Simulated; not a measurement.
## Rb2Fe, one geometry under several settings

The cell: Rb2Fe in a generated model structure, strained or displaced out of its symmetry, 3 atoms, 67.53 Å³ an atom.

Lattice vectors (Å):
```
 5.2405  0.1269 -0.0379
-2.5104  4.5318  0.0525
-0.0619  0.0633  8.4187
```

```json
{"atom": "Fe1", "x": "0.2887", "y": "0.2995", "z (fractional)": "0.9193"}
{"atom": "Rb2", "x": "0.6050", "y": "0.9430", "z (fractional)": "0.1374"}
{"atom": "Rb3", "x": "0.9252", "y": "0.7696", "z (fractional)": "0.6682"}
```

Method: PBE, scalar-relativistic, point nuclei, basis target 0.025 meV an atom; all-electron LAPW (development build of 0.2). Sampling: 2×2×1 (shift 0.5, 0.5, 0.0) k-points, Fermi–Dirac smearing of 0.15 eV. No spin polarisation. With so few k-points the values aren't converged over the zone. The cell may be magnetic, which this run leaves out. Atoms are numbered as listed.

Forces (eV/Å): Fe1 (-0.056, 0.146, -0.023); Rb2 (0.016, 0.048, -0.148); Rb3 (0.040, -0.193, 0.171).

Pressure -0.54 GPa; stress xx yy zz yz xz xy (GPa, compression positive): -0.70 -0.16 -0.75 0.33 0.06 0.32.

(1) The same cell and mesh with Dirac core shells (Rb 2p 3p; Fe 2p): how does the result move from the first run?

## Answers

(1) The pressure stays at -0.54 GPa, and the forces stay within 0.001 eV/Å.

Of two timed runs behind this (PBE single point; inputs of 3 atoms), the shorter took 28 s of wall time and the longer 56 s, on one thread (processor not recorded). Launch command: `dft run in.yaml --backend cpu --pin off --plain --threads 1 --events-out e.ndjson --runs-dir o`. The hosts were shared with other jobs, which can slow a run.
